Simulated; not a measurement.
**YbRh under compression and expansion**

```yaml
crystal:
  lattice:
    - [3.32075, 0.00000, 0.00000]
    - [0.00000, 3.32075, 0.00000]
    - [0.00000, 0.00000, 3.32075]
  atoms:
    - { symbol: Yb, position: [0.50000, 0.50000, 0.50000] }
    - { symbol: Rh, position: [0.00000, 0.00000, 0.00000] }
```

Structure from Materials Project entry mp-567089 (possibly hypothetical), not relaxed further.

Spin polarisation is left out, and whether a magnetic state lies lower isn't shown here. Semilocal functionals without U also describe localised f shells poorly.

No spin–orbit coupling, which matters for the heavy atoms here.

Levels of theory: DFT, r2SCAN, all-electron LAPW, scalar-relativistic; DFT, r2SCAN, PAW with the program's default frozen-core files, scalar-relativistic.

For LAPW: a Γ-centred 12×12×12 k mesh, Fermi–Dirac smearing of 0.05 eV, basis error target 0.25 meV/atom, no spin polarisation. PAW takes a cutoff of 500 eV at this cell (files made with PBE, cores remade for this functional). The runs share mesh, smearing and spin set-up. Plane-wave (PAW) pressures include the program's estimate of the Pulay term.

The cell above is scaled evenly, with fractional coordinates and shape held.

| V/V(cell) | V (Å³/atom) | P, LAPW (GPa) | P, PAW (GPa) |
| --- | --- | --- | --- |
| 0.9405 | 17.220 | 12.39 | 12.41 |
| 0.9800 | 17.943 | 6.42 | 6.43 |
| 1.0000 | 18.310 | 3.84 | 3.85 |
| 1.0200 | 18.676 | ? | ? |
| 1.0600 | 19.408 | -2.43 | -2.42 |

Fill in the row V/V(cell) = 1.0200.

P, LAPW (GPa) = 1.53, P, PAW (GPa) = 1.54.

What do Birch–Murnaghan fits to the pressures give?

LAPW: V0 = 18.94 Å³/atom, B0 = 105 GPa, B0′ = 4.5; PAW: V0 = 18.94 Å³/atom, B0 = 105 GPa, B0′ = 4.5.

PAW's V0 lies 0.01 % from the all-electron value and its B0 0.0 %. Symmetry fixes shape and coordinates here, so this is the relaxed modulus.

Timing: 10 timed runs behind this (inputs of 2 atoms) took 16 s to 1.9 min of wall time each (median 64 s), on one thread (processor not recorded). The program was a development build.
